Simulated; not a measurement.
A starting guess for HfB₂:

```xyz
3
Lattice="-1.5529 1.5529 3.8009 1.5529 -1.5529 3.8009 1.5529 1.5529 -3.8009" Properties=species:S:1:pos:R:3 pbc="T T T"
Hf     0.0000     0.0000     0.0000
B      0.0000     0.0000     2.5489
B      0.0000     0.0000     5.0529
```

### Question
What pressure and largest force component does DFT-PBEsol with PAW potentials find here?

### Answer
-7.6 GPa and 0.57 eV/Å.

### Question
Cell and atoms are relaxed under the start's symmetry. What changes?

### Answer
The volume shrinks by 2.9 % and the energy changes by -896 meV/atom; space group I4/mmm. Structure at the end of this first relaxation, on a coarse k-mesh:
```xyz
3
Lattice="-1.6923 1.6923 3.1090 1.6923 -1.6923 3.1090 1.6923 1.6923 -3.1090" Properties=species:S:1:pos:R:3 pbc="T T T"
Hf     0.0000     0.0000     0.0000
B      0.0000     0.0000     2.3304
B      0.0000     0.0000     3.8876
```

The cell is a constructed one: a structure type filled with these elements; neither database checked (COD, Materials Project) lists it. COD files the formula under space group No. 191, so this cell is another polymorph or a model. Whether it is the stable phase at ambient conditions was not checked. Symmetry was held in the PBEsol relaxation; of distortions, only those at the zone centre were tested. The run is not spin-polarised. Spin–orbit coupling is left out wherever it is not named.

Potentials: the earlier of the program's two PAW sets. The files were generated under PBE; for other functionals the program regenerates the frozen cores, and for LDA and PBEsol the local potential too.
